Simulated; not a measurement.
Relaxed-ion elastic tensor of CuI (wurtzite, P6_3mc) in GPa (Voigt order), plane-wave PAW PBEsol; density 6.04 g/cm³, 26.18 Å³ per atom.

```
71.9  40.0  32.5   0.0   0.0   0.0
40.0  71.9  32.5   0.0   0.0   0.0
32.5  32.5  88.1   0.0   0.0   0.0
 0.0   0.0   0.0  13.8   0.0   0.0
 0.0   0.0   0.0   0.0  13.8   0.0
 0.0   0.0   0.0   0.0   0.0  16.0
```

Q: Is the crystal mechanically stable?

A: Yes: the smallest eigenvalue of C is 13.8 GPa.

Q: Work out the Voigt, Reuss and Hill averages.

A: K_V = 49.1, K_R = 49.0, K_H = 49.0; G_V = 17.2, G_R = 16.2, G_H = 16.7 GPa.

Q: Give Young's modulus, Poisson's ratio, Pugh's ratio and the universal anisotropy index.

A: E = 9KG/(3K + G) = 45.1 GPa; ν = 0.35; K/G = 2.93 (ductile by the Pugh limit of 1.75); A_U = 5G_V/G_R + K_V/K_R − 6 = 0.29.

Q: Estimate the sound speeds and the Debye temperature.

A: v_l = √((K + 4G/3)/ρ) = 3440 m/s, v_t = √(G/ρ) = 1660 m/s, mean 1870 m/s; Θ = (h/k)(3n/4πV)^(1/3) v_m = 188 K.

Q: Solve the Christoffel equation for the three sound speeds along x, y, z.

A: Eigenvalues of C_ijkl n_j n_l equal ρv² (piezoelectric stiffening left out). In km/s, slowest first: x 1.51, 1.63, 3.45; y 1.51, 1.63, 3.45; z 1.51, 1.51, 3.82.

Q: How much does each axis shrink under pressure?

A: Linear compressibilities β_i = Σ_j S_ij (j = 1 to 3): x 7.2, y 7.2, z 6.1 per TPa.

The first step of the workflow began from a Materials Project structure, measured or hypothetical; the Crystallography Open Database files this formula in space group No. 186, but the cells were not matched. It is not the phase usual at ambient conditions (space group No. 216). The PBEsol relaxation kept the symmetry of its start; whether a distortion lowers the energy is not shown. The run is not spin-polarised. Scalar-relativistic: spin–orbit coupling is off unless named, which matters more the heavier the elements.

Potentials: the later of the program's two PAW sets.
